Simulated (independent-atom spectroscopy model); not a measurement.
Model calculation of the angle-resolved photoelectron peak ratio of a uniform film on a substrate, with effective attenuation lengths from TPP-2M inelastic mean free paths (nominal band gaps) corrected for elastic scattering by the single-scattering albedo, Dirac-Hartree-Slater cross sections, magic-angle geometry in the dipole approximation. Angles are from the surface normal. Film Nb (8.37 g/cm³) on SiO₂ (2.2 g/cm³), photon energy 5414.7 eV, peaks Nb 2p3/2 (film) and Si 1s (substrate).

Attenuation lengths: 3.81 nm for the film peak in the film, 4.41 nm for the substrate peak in the film and 8.08 nm in the substrate.

Q: The model is R = R∞·[1 − exp(−d/(L_f cos θ))]/exp(−d/(L_s cos θ)), with L_f and L_s the lengths of the film and substrate peaks in the film, and R∞ = 3.427 the ratio of the two bulk signals. How thick is the film?

```csv
emission angle (°),film/substrate ratio
0,1.21
10,1.24
20,1.30
30,1.43
40,1.65
45,1.81
50,2.03
55,2.33
```

A: d = 1.2 nm. At normal emission 1 − exp(−d/L_f) = 0.270 and exp(−d/L_s) = 0.762, which gives R ≈ 1.21.
